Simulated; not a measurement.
## ThTe in the wurtzite structure

Method: LDA, scalar-relativistic; no spin polarisation; PAW, 420 eV, 10×10×4 k-mesh, Gaussian smearing of 0.05 eV. The datasets are the program's generated set soft_2.

```cif
data_structure
_symmetry_space_group_name_H-M 'P6_3mc'
_symmetry_Int_Tables_number 186
_cell_length_a 3.8378
_cell_length_b 3.8378
_cell_length_c 10.4577
_cell_angle_alpha 90.000
_cell_angle_beta 90.000
_cell_angle_gamma 120.000
_cell_volume 133.39
loop_
_atom_site_label
_atom_site_type_symbol
_atom_site_symmetry_multiplicity
_atom_site_Wyckoff_symbol
_atom_site_fract_x
_atom_site_fract_y
_atom_site_fract_z
_atom_site_occupancy
Th1 Th 2 b 0.66667 0.33333 0.95854 1
Te1 Te 2 b 0.66667 0.33333 0.66666 1
```

The start was a prototype's sites filled with these elements. The Crystallography Open Database lists the compound in space group Pm-3m, so this is a trial structure.

The cell above was scaled in volume, and shape and atoms were relaxed at each volume within its symmetry. Energies are counted from the cell above.

The cell is relaxed to zero pressure at this level.

| V (Å³/atom) | ΔE (meV/atom) | P (GPa) |
| --- | --- | --- |
| 32.01 | 8.9 | 2.3 |
| 32.68 | ? | ? |
| 33.35 | 0.0 | 0.0 |
| 34.01 | 2.1 | -1.0 |
| 34.68 | 8.0 | -1.8 |

(1) Fill in the withheld row.

(2) What do the points give for the equilibrium volume, the bulk modulus and its pressure derivative (third-order Birch–Murnaghan)?

Answers:

(1) ΔE (meV/atom): 2.1, P (GPa): 1.1.

(2) V0 = 33.34 Å³/atom, B0 = 51 GPa, B0′ = 4.5.

B0·V0 = 50.5 GPa × 33.34 Å³ = 10.52 eV/atom sets the scale: near the minimum ΔE ≈ ½ B0 V0 x², with x = V/V0 − 1, and a pressure of 0.5 GPa squeezes the volume by about 1 %. At the ends of the curve: x = −4.0 % predicts 8.3 meV/atom and the run gives 8.9; x = +4.0 % predicts 8.6 meV/atom and the run gives 8.0. Compression costs more and expansion less than the parabola says, since the crystal stiffens as it shrinks; B0′ measures that.

Spin–orbit coupling, which matters for such heavy elements, is left out. The run is a metal.

Wall time of the runs with 4 atoms in the input, where recorded: LDA fixed-volume relaxation (4 runs), 38 to 56 s each; LDA single point, 59 s. They ran on 4 threads of Arm Neoverse N1. Launch command: `dft run input.yaml --threads 4 --pin off --max-ram 4096MiB --backend cpu --events-out ev --progress --plain --runs-dir out`. Each time covers all that its run computed. The hosts were shared, so the times are rough. The program was a development build.
